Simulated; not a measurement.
How far is this As2O5 from the hull?

Level of theory: DFT PBE, scalar-relativistic, plane waves, PAW. Settings: cutoff 420 eV, Γ-centred meshes spaced at most about 0.3 Å⁻¹ (2π included), Gaussian smearing. No spin polarisation.

Energies over the elements count from the elements' standard structures at the same level (O₂ as a molecule), with no fitted energy shifts.

Temperature and zero-point effects are left out. The reference form of As is held partly by dispersion forces, which this level lacks.

The competitors are the elements and 3 reference phases of this chemical system (from databases or known types: As2O3, As2O5, AsO2), relaxed at the same level; other known phases may be missing.

The candidate was reached from: a relaxed cell, shaken at random and relaxed again.

```
As O
1.0
     4.42259   -2.26075    0.00000
     4.42259    2.26075    0.00000
    -1.73012    0.00000    4.26767
As O
2 5
Cartesian
  2.1180 -0.0425 1.2541
  4.9971 -0.0425 3.0136
  5.9856 1.0864 0.0750
  1.9506 -1.3089 2.6533
  1.1294 1.0864 4.1927
  5.1644 -1.3089 1.6144
  3.5575 0.5300 2.1338
```

Question: Where does it stand against these competitors?

Answer: Not the lowest form: another structure of the same formula lies lower. Its formation energy is -0.933 eV/atom. The lowest competing phase at this composition is this:

```
phase        space group  source  share of atoms  ΔE_f (eV/atom)
As2O5  P4_12_12 (No. 92)     COD          1.0000          -1.054
```

The candidate lies 121 meV/atom above this phase. The candidate matches no cell in the subsets of the Crystallography Open Database and the Materials Project at hand. It is metastable at best. Whether it is a true minimum wasn't tested by phonons.
